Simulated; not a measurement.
# SiO$_{2}$: computed property card

SiO2:
```
CELL_PARAMETERS angstrom
      5.05941     0.00000     0.00000
     -2.52970     4.38158     0.00000
      0.00000     0.00000     5.54076
ATOMIC_POSITIONS crystal
  Si 0.00000 0.50000 0.66667
  Si 0.50000 0.00000 0.00000
  Si 0.50000 0.50000 0.33333
  O  0.79175 0.58350 0.50000
  O  0.20825 0.79175 0.83333
  O  0.41650 0.20825 0.16667
  O  0.20825 0.41650 0.50000
  O  0.79175 0.20825 0.83333
  O  0.58350 0.79175 0.16667
```

Space group P6_222 (No. 180); conventional cell a = b = 5.0594 Å, c = 5.5408 Å, α = β = 90.00°, γ = 120.00°.

Method: DFT-r²SCAN with PAW potentials. The cell and atoms are relaxed at this level. Other levels are named where they apply.

**Cell and energy**

```yaml
volume_per_atom: 13.65 Å³
density: 2.44 g/cm³
Formation energy from the elements (no fitted shifts): -2984 meV/atom
```

**Electronic structure**

```yaml
band_gap: 6.29 eV (indirect)
valence_band_maximum: on the Γ–A line, 85 % of the way from Γ
conduction_band_minimum: at Γ
smallest_direct_gap_on_the_standard_path: 6.49 eV
electron_effective_mass: 0.52 mₑ (isotropic)
hole_effective_mass: 2.3, 3.0, 3.0 mₑ (principal values)
HSE06 gap on the r²SCAN cell: 7.50 eV
```

**Mechanics**

```yaml
Bulk modulus (Birch–Murnaghan fit): 144 GPa
Pressure derivative B′: 2.2
```

**Charges**

```yaml
bader_charges: Si +3.37, O -1.69 e
```

This is a known high-temperature phase of the composition, computed here at zero pressure and temperature. The r²SCAN relaxation kept the symmetry of its start; whether a distortion lowers the energy is not shown. The references are the lowest solids computed at this level, not always the standard phases (solids in place of the gases).

Potentials: the later of the program's two PAW sets.
